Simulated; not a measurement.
According to the unnamed program at the r²SCAN+D4 level (PAW), SiS2 in the orthorhombic phase (Ibam; S on 8j, Si on 4a) relaxes to a = 5.542 Å, b = 9.648 Å, c = 5.523 Å. S has 2 nearest neighbours from 2.13 Å (bent); Si has 4 nearest neighbours from 2.13 Å (tetrahedral). Its formation energy from the elements is -0.75 eV/atom, with no fitted shifts.

It is gapped at this level: 3.16 eV (indirect). The screened hybrid HSE06 puts the gap at 3.87 eV. Electrons at the band edge weigh 0.71, 0.98, 0.98 mₑ (principal values). The hole mass is 1.1, 1.3, 4.0 mₑ (principal values).

The bulk modulus is 11.1 GPa. Bader charges are S -1.36, Si +2.72 e.

The cell was relaxed with r²SCAN+D4 under the symmetry of its start. The references are the lowest solids computed at this level, not always the standard phases.

Potentials: the later of the program's two PAW sets.
